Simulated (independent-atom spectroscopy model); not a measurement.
Data sheet for La from an independent-atom model

Density 6.15 g/cm³ (nominal value); formula mass 139 g/mol; mass fractions La 100.0 %.

**Photoelectron survey.** Peak areas are calculated for a homogeneous solid (computed cross sections, dipole angular factors, TPP-2M paths, tabulated binding energies of the elements, no chemical shifts). The TPP-2M gap parameter is set to 0, which shortens the paths if the solid is an insulator. Listed are full shells bound by more than 14 eV, with kinetic energy above 150 eV and area above 1 % of the strongest (a doublet is listed only if both partners pass the cuts on binding and kinetic energy, and then whole if its stronger partner passes 1 %); Auger lines and the 2s levels of N, O and F are left out, and shallow levels are bands in real solids.

Conditions: photon energy 1253.6 eV, 45° between source and analyser.

Peaks as binding energy (eV) (assignment, relative intensity): 16.8 (La 5p3/2, 2.9), 19.3 (La 5p1/2, 1.4), 34.3 (La 5s, 1.4), 102.5 (La 4d5/2, 26.5), 105.3 (La 4d3/2, 18.2), 196.0 (La 4p3/2, 15.9), 205.8 (La 4p1/2, 7.5), 274.7 (La 4s, 5.8), 836.0 (La 3d5/2, 100.0), 853.0 (La 3d3/2, 67.4).

**Electron mean free paths.** Calculated: TPP-2M for λ, Dirac partial waves of free atoms for elastic scattering, and the effective attenuation length L = λ(1 − 0.738 ω), ω being the single-scattering albedo. The TPP-2M gap parameter is set to 0, which shortens the paths if the solid is an insulator. Both formulas are extrapolated above 2 keV.

TPP-2M valence count per formula unit: 9; free-electron plasmon energy 18.2 eV.

```tsv
energy (eV)	inelastic λ (nm)	elastic (nm)	transport (nm)	albedo	attenuation length (nm)
452	1.14	0.613	2.77	0.292	0.896
500	1.22	0.642	2.97	0.292	0.961
700	1.56	0.756	4.02	0.279	1.24
1200	2.33	1.00	7.17	0.246	1.91
1230	2.38	1.01	7.38	0.244	1.95
2000	3.48	1.32	13.2	0.208	2.95
3000	4.82	1.66	22.5	0.176	4.20
10000	13.1	3.47	126	0.094	12.2
```
